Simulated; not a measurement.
The cell below belongs to a search over invented structures; it isn't taken from experiment.

Input and command of a plane-wave DFT calculation:

```yaml
crystal:
  lattice:
    - [3.7955998359, 2.191390587, 6.8416444982]
    - [-3.7955998359, 2.191390587, 6.8416444982]
    - [0.0, -4.382781174, 6.8416444982]
  atoms:
    - { symbol: Er, position: [0.5, 0.5, 0.5] }
    - { symbol: Er, position: [0.0, 0.0, 0.0] }
    - { symbol: I, position: [0.0953258194, 0.4046741806, 0.75] }
    - { symbol: I, position: [0.75, 0.0953258194, 0.4046741806] }
    - { symbol: I, position: [0.4046741806, 0.75, 0.0953258194] }
    - { symbol: I, position: [0.9046741806, 0.5953258194, 0.25] }
    - { symbol: I, position: [0.25, 0.9046741806, 0.5953258194] }
    - { symbol: I, position: [0.5953258194, 0.25, 0.9046741806] }
basis:
  ecutwfc: 770
kpoints:
  mp_grid: { grid: [6, 6, 6] }
hamiltonian:
  xc: pbe
  pseudopotentials:
    kind: paw
    paw: { Er: "pseudopotentials/pbe/nc/lanthanide_3plus/Er.nc.paw" }
scf:
  occupations: { method: gaussian, width: 0.02 }
  n_extra_bands: 20
output:
  forces: true
  stress: true
  eigenvalues: true
  populations: true
  dos: { projected: true, de: 0.02, nscf_kmesh: { grid: [9, 9, 9] } }
  bader: false
```

```bash
dft run input.yaml --threads 1 --pin off --max-ram 2816MiB --backend cpu --events-out ev --progress --plain --runs-dir out
```

Processor: Intel(R) Xeon(R) 6975P-C (Granite Rapids), 1 thread, on a host shared with other jobs.

**Question.** How long does it run, and how much memory does it take?

**Answer.** About 3.9 min, peak memory 2.1 GiB. It solves 82 bands at 32 k points (after reduction by symmetry) with about 16549 plane waves, in 9 SCF iterations.

With its 4f electrons in the core of a norm-conserving potential, the lanthanide is trivalent by construction, without f bands, f moments or other valences.
